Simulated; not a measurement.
Phonons of a relaxed structure of SrVO₃ by density-functional perturbation theory (low response-accuracy setting, no LO–TO term) at Γ and zone-boundary points with q components 0 or ½ of the primitive reciprocal vectors. Level of theory: PBEsol (plane waves to 420 eV, PAW, scalar-relativistic). Γ-centred k-mesh 10×10×10, Fermi–Dirac smearing 0.05 eV. The values are rounded to 5 cm⁻¹; in metals and narrow-gap cells they move by 10 % and more with mesh and smearing.

```
SrVO3
1.0
    3.80931     0.00000     0.00000
    0.00000     3.80931     0.00000
    0.00000     0.00000     3.80931
Sr V O
1 1 3
Cartesian
  1.90466   1.90466   1.90466
  0.00000   0.00000   0.00000
  0.00000   1.90466   0.00000
  0.00000   0.00000   1.90466
  1.90466   0.00000   0.00000
```

Space group Pm-3m (No. 221), cubic perovskite type.

**Question.** Are there soft modes? Where, and how strong?

**Answer.** No instability shows at these points (nothing beyond 15i cm⁻¹, the threshold used here). Other wavevectors were not sampled, so this does not prove stability.

**Question.** Give the phonon wavenumbers.

**Answer.** 
| q | wavenumbers (cm⁻¹; i marks imaginary) |
|---|---|
| Γ | 0 (×3), 160 (×3), 335 (×3), 355 (×3), 570 (×3) |
| X (½, 0, 0) | 115 (×2), 165 (×3), 270, 350 (×4), 360, 540 (×2), 545, 605 |
| M (½, ½, 0) | 115, 120 (×2), 135, 190, 300 (×2), 365 (×2), 470 (×2), 490, 500, 545, 695 |
| R (½, ½, ½) | 120 (×3), 145 (×3), 400 (×3), 470 (×3), 585 (×2), 760 |

No spin polarisation in the result. The relaxed primitive cell holds an odd number of electrons. A magnetic state may lie lower. No Hubbard U is applied.
